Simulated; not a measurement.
AlMo2N in space group P6_3/mmc (No. 194; Al on 2d, Mo on 4f, N on 2a) at seven volumes, DFT-PBE with PAW potentials, shape and atoms relaxed at each. One row is withheld.

```
V (Å³/atom)  P (GPa)
-----------  -------
11.722         26.11
12.109         15.92
12.495          7.27
12.881          0.00
13.268         -6.13
13.654        -11.21
14.041             ?
```

Q: Fit the shown pressures and predict the withheld one.

A: P = (3/2)B₀(x^(7/2) − x^(5/2))[1 + (3/4)(B′ − 4)(x − 1)] with x = (V₀/V)^(2/3). Least squares on the six rows gives V₀ = 12.882 Å³/atom, B₀ = 222 GPa, B′ = 4.71. At V = 14.041, x = 0.9442 and P = -15.62 GPa. The run itself gave -14.78 GPa. Its cell leaves the trend of the fitted rows: c, which grew with volume up to 14.80 Å at V = 13.654, falls to 14.70 Å, while a jumps from 2.92 to 2.97 Å. A smooth fit to the other rows can't foresee such a change of shape.

The start of the workflow was typed in or built on a structure type; neither database checked (COD, Materials Project) lists it. Whether it is the stable phase at ambient conditions was not checked. Symmetry was held in the PBE relaxation; whether a distortion lowers the energy is not shown. The workflow began spin-polarised and lost its moments. The volume moved by 16 % from the start of the relaxation.

Potentials: the earlier of the program's two PAW sets.
